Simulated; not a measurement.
A plane-wave DFT run (scalar-relativistic PAW potentials unless the input names others): input and command.

```yaml
crystal:
  lattice:
    - [7.4205872402, 0.0, 0.0]
    - [0.0, 2.7842923967, 2.8074892928]
    - [0.0, -2.7842923967, 2.8074892928]
  atoms:
    - { symbol: Mo, position: [0.5, 0.9234414336, 0.9234414336] }
    - { symbol: W, position: [0.0, 0.0695344855, 0.0695344855] }
    - { symbol: O, position: [0.0, 0.5171708509, 0.0282284841] }
    - { symbol: O, position: [0.0, 0.0282284841, 0.5171708509] }
    - { symbol: O, position: [0.5, 0.4864197368, 0.9726635066] }
    - { symbol: O, position: [0.5, 0.9726635066, 0.4864197368] }
    - { symbol: O, position: [0.2509629404, 0.0010545547, 0.0010545547] }
    - { symbol: O, position: [0.7490370596, 0.0010545547, 0.0010545547] }
basis:
  ecutwfc: 420
kpoints:
  mp_grid: { grid: [0, 8, 8] }
hamiltonian:
  xc: pbe
scf:
  occupations: { method: gaussian, width: 0.02 }
  max_iter: 80
output:
  forces: true
  eigenvalues: true
  stress: true
```

```bash
dft run input.yaml --threads 1 --pin off --max-ram 2560MiB --backend cpu --events-out ev --progress --plain --runs-dir out
```

Q: What will the program do with this input?

A: The program refuses it, because of a mesh with a zero (kpoints.mp_grid.grid: [4, 8, 8] → [0, 8, 8]). With the sound run's settings it is accepted.

Abridged log:
```
Error: invalid value for `kpoints.mp_grid.grid`: each dimension must be in 1..=255
```